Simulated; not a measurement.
CeO$_{2}$:
```
CELL_PARAMETERS angstrom
      0.00000     2.73219     2.73219
      2.73219     0.00000     2.73219
      2.73219     2.73219     0.00000
ATOMIC_POSITIONS crystal
  Ce 0.00000 0.00000 0.00000
  O  0.25000 0.25000 0.25000
  O  0.75000 0.75000 0.75000
```

DFT-PBE with PAW potentials gives a gap of 1.89 eV without spin–orbit coupling, maximum on the K–Γ line, 29 % of the way from K, minimum at L.

What happens when spin–orbit coupling is switched on?

The gap decreases by 0.09 eV, to 1.80 eV; maximum on the K–Γ line, 29 % of the way from K, minimum at L.

Give the electron effective mass with spin–orbit coupling.

2.0, 12, 12 mₑ (principal values).

Give the hole effective mass with spin–orbit coupling.

1.1, 1.4, 2.1 mₑ (principal values).

Space group Fm-3m (fluorite). The cell was relaxed with PBE under the symmetry of its start. The run is not spin-polarised. The 4f shell is in the valence. No Hubbard U is applied.

Potentials: the later of the program's two PAW sets.
